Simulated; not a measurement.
Input file for the program:

Input:
```yaml
crystal:
  lattice:
    - [2.8940506675, 0.0, 0.0]
    - [-1.4470253338, 2.5063213979, 0.0]
    - [0.0, 0.0, 15.3427504784]
  atoms:
    - { symbol: W, position: [0.6666666667, 0.3333333333, 0.1548033088] }
    - { symbol: W, position: [0.3333333333, 0.6666666667, 0.8451966912] }
    - { symbol: W, position: [0.3333333333, 0.6666666667, 0.6548033088] }
    - { symbol: W, position: [0.6666666667, 0.3333333333, 0.3451966912] }
    - { symbol: N, position: [0.6666666667, 0.3333333333, 0.917861906] }
    - { symbol: N, position: [0.3333333333, 0.6666666667, 0.082138094] }
    - { symbol: N, position: [0.3333333333, 0.6666666667, 0.417861906] }
    - { symbol: N, position: [0.6666666667, 0.3333333333, 0.582138094] }
    - { symbol: N, position: [0.6666666667, 0.3333333333, 0.75] }
    - { symbol: N, position: [0.3333333333, 0.6666666667, 0.25] }
kpoints:
  mp_grid: { grid: [16, 16, 3] }
basis: { xc_grid: 2 }
hamiltonian:
  xc: pbe
  dispersion: d3bj
  pseudopotentials: { kind: paw }
scf:
  occupations: { method: gaussian, width: 0.05 }
relax:
  f_tol: 0.01
  max_steps: 60
  cell: { stress_tol: 0.03 }
output: { eigenvalues: true }
```

Output (shortened):

```
Pseudopotential: W, paw, valence charge 14
Pseudopotential: N, paw, valence charge 5
Functional definition: PBE
Crystal: 10 atoms, lattice volume = 111.287 Å³
Basis set: ecut = 420 eV, 2163 PW (Γ), exchange–correlation on 40×40×216 points (8 copies of the dense FFT grid, shifted against one another)
Bands: 53, of which v1, the nominal top of the filled ones, is band 43 counted from 1 (42 counted from 0)
Symmetry: 24 space group operations
Space group: P63/mmc (ITA 194), of the structure as read, at distance tolerance 4.8e-5 Å
k-points: 60 of 768
SCF iter   1: F=—  HF=-43847.646559 eV  |F-HF|=—  |Δ(HF+E_count)|=         —  Δρ=9.41e-3  dr2=1.75e-1  ethr=1.77e-3  ⟨swp⟩=7.4  Hψ=13073  notcnv=0  defer=42
preconditioner: auto → LDOS
SCF iter   2: F=—  HF=-43847.637839 eV  |F-HF|=—  |Δ(HF+E_count)|=   8.72e-3  Δρ=3.24e-3  dr2=1.31e-2  ethr=2.03e-4  ⟨swp⟩=2.5  Hψ=5139  notcnv=0  defer=172
SCF iter   3: F=—  HF=-43847.636593 eV  |F-HF|=—  |Δ(HF+E_count)|=   1.25e-3  Δρ=1.49e-3  dr2=3.02e-3  ethr=1.53e-5  ⟨swp⟩=2.0  Hψ=4818  notcnv=0  defer=172
SCF iter   4: F=—  HF=-43847.636054 eV  |F-HF|=—  |Δ(HF+E_count)|=   5.38e-4  Δρ=2.30e-4  dr2=8.87e-5  ethr=3.51e-6  ⟨swp⟩=2.0  Hψ=4560  notcnv=0  defer=172
SCF iter   5: F=—  HF=-43847.636117 eV  |F-HF|=—  |Δ(HF+E_count)|=   6.22e-5  Δρ=5.74e-5  dr2=7.40e-6  ethr=1.03e-7  ⟨swp⟩=2.0  Hψ=4411  notcnv=0  defer=172
SCF iter   6: F=—  HF=-43847.636117 eV  |F-HF|=—  |Δ(HF+E_count)|=   5.23e-7  Δρ=1.38e-5  dr2=1.63e-7  ethr=8.61e-9  ⟨swp⟩=2.0  Hψ=4086  notcnv=0  defer=172
SCF iter   7: F=-43847.636117 eV  HF=-43847.636117 eV  |F-HF|=6.81e-9  |Δ(HF+E_count)|=   9.52e-8  Δρ=3.00e-6  dr2=1.15e-8  ethr=1.16e-10  ⟨swp⟩=13.8  Hψ=15550  notcnv=0
SCF 1 converged in 7 iterations: F = -43847.636117 eV  dr2 = 1.15e-8
relax step   1: F+E_penalty+E_count = -43847.63611720 eV  Δ(F+E_penalty+E_count) = +0.000e0 eV  max|allowed force component| = 2.153e-2 eV/Å  Δτ_max = 0.0000 Å  P = +0.004 GPa  Ω = 111.287 Å³  (7 SCF iters, dr2 threshold 1.00e-7 eV, accepted)
Crystal: 10 atoms, lattice volume = 110.779 Å³
Basis set: ecut = 420 eV, 2139 PW (Γ), exchange–correlation on 40×40×216 points (8 copies of the dense FFT grid, shifted against one another)
iter 1 solved again at ethr=5.51e-6 eV; its pass at ethr=3.10e-3 eV (dr2=4.74e-3 eV) is discarded
SCF iter   1: F=—  HF=-43847.637918 eV  |F-HF|=—  |Δ(HF+E_count)|=         —  Δρ=1.71e-3  dr2=3.00e-3  ethr=5.51e-6  ⟨swp⟩=2.7  Hψ=13488  notcnv=0
preconditioner: auto → LDOS
SCF iter   2: F=—  HF=-43847.637726 eV  |F-HF|=—  |Δ(HF+E_count)|=   1.93e-4  Δρ=4.18e-4  dr2=3.01e-4  ethr=3.49e-6  ⟨swp⟩=2.0  Hψ=4273  notcnv=0
SCF iter   3: F=—  HF=-43847.637695 eV  |F-HF|=—  |Δ(HF+E_count)|=   3.05e-5  Δρ=2.86e-4  dr2=9.85e-5  ethr=3.50e-7  ⟨swp⟩=2.0  Hψ=4750  notcnv=0
SCF iter   4: F=—  HF=-43847.637733 eV  |F-HF|=—  |Δ(HF+E_count)|=   3.77e-5  Δρ=5.12e-5  dr2=5.04e-6  ethr=1.14e-7  ⟨swp⟩=2.0  Hψ=4767  notcnv=0
SCF iter   5: F=—  HF=-43847.637732 eV  |F-HF|=—  |Δ(HF+E_count)|=   5.54e-7  Δρ=1.57e-5  dr2=2.15e-7  ethr=5.86e-9  ⟨swp⟩=2.0  Hψ=4572  notcnv=0
SCF iter   6: F=-43847.637732 eV  HF=-43847.637732 eV  |F-HF|=3.64e-11  |Δ(HF+E_count)|=   2.36e-8  Δρ=3.29e-6  dr2=7.26e-9  ethr=1.90e-10  ⟨swp⟩=9.0  Hψ=14826  notcnv=0
SCF 2 converged in 6 iterations: F = -43847.637732 eV  dr2 = 7.26e-9
relax step   2: F+E_penalty+E_count = -43847.63773231 eV  Δ(F+E_penalty+E_count) = -1.615e-3 eV  max|allowed force component| = 3.416e-3 eV/Å  Δτ_max = 0.0123 Å  P = +0.005 GPa  Ω = 110.779 Å³  energy of the carried Pulay correction = +1.692e-3 eV  (6 SCF …
Crystal: 10 atoms, lattice volume = 111.052 Å³
iter 1 solved again at ethr=1.79e-6 eV; its pass at ethr=3.10e-3 eV (dr2=1.54e-3 eV) is discarded
SCF iter   1: F=—  HF=-43847.637186 eV  |F-HF|=—  |Δ(HF+E_count)|=         —  Δρ=9.54e-4  dr2=9.64e-4  ethr=1.79e-6  ⟨swp⟩=2.8  Hψ=12932  notcnv=0
preconditioner: auto → LDOS
SCF iter   2: F=—  HF=-43847.637124 eV  |F-HF|=—  |Δ(HF+E_count)|=   6.16e-5  Δρ=2.15e-4  dr2=7.74e-5  ethr=1.12e-6  ⟨swp⟩=2.0  Hψ=4148  notcnv=0
SCF iter   3: F=—  HF=-43847.637192 eV  |F-HF|=—  |Δ(HF+E_count)|=   6.75e-5  Δρ=1.45e-4  dr2=2.52e-5  ethr=9.00e-8  ⟨swp⟩=2.0  Hψ=4756  notcnv=0
SCF iter   4: F=—  HF=-43847.637180 eV  |F-HF|=—  |Δ(HF+E_count)|=   1.15e-5  Δρ=2.61e-5  dr2=1.42e-6  ethr=2.93e-8  ⟨swp⟩=2.0  Hψ=4743  notcnv=0
SCF iter   5: F=—  HF=-43847.637179 eV  |F-HF|=—  |Δ(HF+E_count)|=   1.13e-6  Δρ=8.41e-6  dr2=6.28e-8  ethr=1.65e-9  ⟨swp⟩=2.0  Hψ=4576  notcnv=0
SCF iter   6: F=—  HF=-43847.637179 eV  |F-HF|=—  |Δ(HF+E_count)|=   8.33e-9  Δρ=1.74e-6  dr2=1.89e-9  ethr=7.31e-11  ⟨swp⟩=2.0  Hψ=4740  notcnv=0
SCF iter   7: F=—  HF=-43847.637179 eV  |F-HF|=—  |Δ(HF+E_count)|=  7.20e-10  Δρ=6.20e-7  dr2=2.32e-10  ethr=2.20e-12  ⟨swp⟩=2.6  Hψ=6162  notcnv=0
SCF iter   8: F=-43847.637179 eV  HF=-43847.637179 eV  |F-HF|=1.46e-11  |Δ(HF+E_count)|=  1.16e-10  Δρ=1.06e-7  dr2=5.54e-12  ethr=1.00e-12  ⟨swp⟩=9.0  Hψ=15570  notcnv=0
SCF 3 converged in 8 iterations: F = -43847.637179 eV  dr2 = 5.54e-12
relax step   3: F+E_penalty+E_count = -43847.63717897 eV  Δ(F+E_penalty+E_count) = -1.062e-3 eV  max|allowed force component| = 3.969e-3 eV/Å  Δτ_max = 0.0056 Å  P = +0.006 GPa  Ω = 111.052 Å³  energy of the carried Pulay correction = +7.804e-4 eV  (8 SCF iters, accepted)
Crystal: 10 atoms, lattice volume = 111.052 Å³
iter 1 solved again at ethr=1.04e-7 eV; its pass at ethr=3.10e-3 eV (dr2=8.97e-5 eV) is discarded
SCF iter   1: F=—  HF=-43847.636281 eV  |F-HF|=—  |Δ(HF+E_count)|=         —  Δρ=1.81e-5  dr2=5.71e-8  ethr=1.04e-7  ⟨swp⟩=4.8  Hψ=23735  notcnv=0
preconditioner: auto → LDOS
SCF iter   2: F=—  HF=-43847.636355 eV  |F-HF|=—  |Δ(HF+E_count)|=   7.41e-5  Δρ=6.41e-6  dr2=4.12e-8  ethr=6.64e-11  ⟨swp⟩=3.9  Hψ=8029  notcnv=0
SCF iter   3: F=—  HF=-43847.636355 eV  |F-HF|=—  |Δ(HF+E_count)|=   8.93e-9  Δρ=1.95e-6  dr2=3.88e-9  ethr=4.79e-11  ⟨swp⟩=2.0  Hψ=4783  notcnv=0
SCF iter   4: F=—  HF=-43847.636355 eV  |F-HF|=—  |Δ(HF+E_count)|=  3.06e-10  Δρ=5.16e-7  dr2=2.22e-10  ethr=4.51e-12  ⟨swp⟩=2.0  Hψ=4776  notcnv=0
SCF iter   5: F=-43847.636355 eV  HF=-43847.636355 eV  |F-HF|=0.00e0  |Δ(HF+E_count)|=  7.28e-12  Δρ=1.12e-7  dr2=1.32e-11  ethr=1.00e-12  ⟨swp⟩=8.8  Hψ=13961  notcnv=0
SCF 4 converged in 5 iterations: F = -43847.636355 eV  dr2 = 1.32e-11
relax step   4: F+E_penalty+E_count = -43847.63635516 eV  Δ(F+E_penalty+E_count) = +8.238e-4 eV  max|allowed force component| = 3.928e-3 eV/Å  Δτ_max = 0.0000 Å  P = -0.004 GPa  Ω = 111.052 Å³  stress off target by 7.86e-3 GPa  SCF on the basis re-selected at …
basis re-selected at this cell: Δ(F+E_penalty+E_count) = +8.238e-4 eV, ΔP = -0.011 GPa vs the last step
the relaxation is at rest under the 24 symmetry operations that the run kept from its start: a minimum is not shown …
SCF converged after 5 iterations
Stability not checked: this state was not tested for a lower state beside it, because too few of the mixer's solves of this state at the end of the SCF gave a …
Free energy (F): -43847.636355 eV
Harris-Foulkes:  -43847.636355 eV  (|F-HF|=0.00e0)
Internal energy: -43847.631198 eV  (E = F + TS)
E sigma→0 (E₀):  -43847.633777 eV
Entropy (-TS):   -0.005157 eV (-0.516 meV/atom)
Fermi energy:    15.914392 eV
--- Per-component energies (eV) ---
  E_band       = -532.353431
  E_kinetic    = 2583.888748
  E_local      = -5530.345532  (includes V_loc(G=0)·N_el)
  E_nonlocal   = 272.589089
  E_hartree    = 2082.890432
  E_xc         = -1428.517496
  E_vxc        = -1413.607031  (∫ρ·V_xc dr)
  E_paw        = -35010.166912  (= ΣΔE_a)
  E_vpaw       = -610.659894  (= ΣTr[D̂ρ^β])
  E_aug_tail   = 0.000231  (compensation charges beyond the density's cutoff)
  E_ewald      = -6814.559647
  E_disp       = -3.410112  (pairwise vdW)
  E_smearing   = -0.005157  (= −TS)
  E_closure    = 0.000000  (closes the sum)
  Σ components = -43847.636355   (vs F -43847.636355, Δ=0.00e0)
  [band-id]    e_kinetic+e_local+e_nonlocal+2·e_hartree+e_vxc+e_vpaw+e_augmentation_tail = -532.353525   (vs E_band -532.353431, Δ=-9.45e-5)
--- Forces (eV/Å), atoms counted from 1 ---
  atom   1  W      0.00000000     0.00000000     0.00392801
  atom   2  W      0.00000000     0.00000000    -0.00392801
  atom   3  W      0.00000000     0.00000000     0.00392801
  atom   4  W      0.00000000     0.00000000    -0.00392801
  atom   5  N      0.00000000     0.00000000     0.00329695
  atom   6  N      0.00000000     0.00000000    -0.00329695
  atom   7  N      0.00000000     0.00000000     0.00329695
  atom   8  N      0.00000000     0.00000000    -0.00329695
  atom   9  N      0.00000000     0.00000000     0.00000000
  atom  10  N      0.00000000     0.00000000     0.00000000
  max |Σ_I F_I| component: 8.33e-17 eV/Å
--- Stress (GPa, compression-positive) ---
       -0.007859       0.000000       0.000000
        0.000000      -0.007859       0.000000
        0.000000       0.000000       0.003070
  P = ⅓ Tr σ = -0.0042 GPa (-0.042 kbar)
--- Band table (eV; the first three rows and the last of 60) ---
  k-point 0: bands = ["-58.9936", "-58.9936", "-58.9791", "-58.9790", "-23.5343", "-23.5335", "-23.2322", "-23.2313", "-22.8876", "-22.8876", "-22.8876", "-22.8876", "-22.8628", "-22.8628", "-22.8628", "-22.8628", "-1.8819", "-1.8332", "0.2360", "0.5185", …
  k-point 1: bands = ["-58.9936", "-58.9936", "-58.9791", "-58.9790", "-23.5341", "-23.5337", "-23.2320", "-23.2316", "-22.8876", "-22.8876", "-22.8876", "-22.8876", "-22.8628", "-22.8628", "-22.8628", "-22.8628", "-1.8701", "-1.8458", "0.2969", "0.4355", …
  k-point 2: bands = ["-58.9912", "-58.9912", "-58.9767", "-58.9767", "-23.5274", "-23.5266", "-23.2269", "-23.2260", "-22.9237", "-22.9237", "-22.8975", "-22.8975", "-22.8955", "-22.8955", "-22.8705", "-22.8704", "-1.8055", "-1.7582", "0.2975", "0.5798", …
  k-point 59: bands = ["-58.9224", "-58.9224", "-58.9086", "-58.9086", "-23.5826", "-23.5826", "-23.5370", "-23.5370", "-23.4294", "-23.4294", "-23.3910", "-23.3910", "-23.3262", "-23.3262", "-23.0642", "-23.0642", "0.1540", "0.1541", "1.7191", "1.7255", …
--- Relaxed structure (3 steps of the walk, 2 accepted, 1 SCFs on fresh bases) ---
  F+E_penalty+E_count = -43847.63635516 eV   max|allowed force component| = 3.928e-3 eV/Å   (the final SCF, on the basis selected at the relaxed cell)
  cell:  # Å, volume = 111.0524 Å³
    - [2.894613731707612, 2.8873206277292705e-11, 0.0]
    - [-1.4473068658788104, 2.5068090257876285, -1.0690406633652545e-19]
    - [0.0, -6.54426210586253e-19, 15.304398121368434]
  atoms:
    - { symbol: W, position: [0.6666666666666666, 0.33333333333333337, 0.154621774920126] }
    - { symbol: W, position: [0.3333333333333333, 0.6666666666666667, 0.8453782250798741] }
    - { symbol: W, position: [0.3333333333333333, 0.6666666666666667, 0.6546217749201261] }
    - { symbol: W, position: [0.6666666666666666, 0.33333333333333337, 0.34537822507987415] }
    - { symbol: N, position: [0.6666666666666666, 0.33333333333333337, 0.9182263682279853] }
    - { symbol: N, position: [0.3333333333333333, 0.6666666666666667, 0.08177363177201469] }
    - { symbol: N, position: [0.3333333333333333, 0.6666666666666667, 0.4182263682279854] }
    - { symbol: N, position: [0.6666666666666666, 0.33333333333333337, 0.5817736317720148] }
    - { symbol: N, position: [0.6666666666666666, 0.33333333333333337, 0.7500000000000001] }
    - { symbol: N, position: [0.3333333333333333, 0.6666666666666667, 0.25] }
```

Cost: very roughly 60 core-seconds on shared cores.

Space group P6_3/mmc. The first step of the workflow began from a Materials Project structure, measured or hypothetical; the Crystallography Open Database copy checked does not list it. Its standing as an ambient phase is unchecked. The cell was relaxed with PBE+D3(BJ) under the symmetry of its start; whether a distortion lowers the energy is not shown. The run is not spin-polarised. Spin–orbit coupling is left out wherever it is not named.

Potentials: the later of the program's two PAW sets.

The program is a plane-wave DFT code.
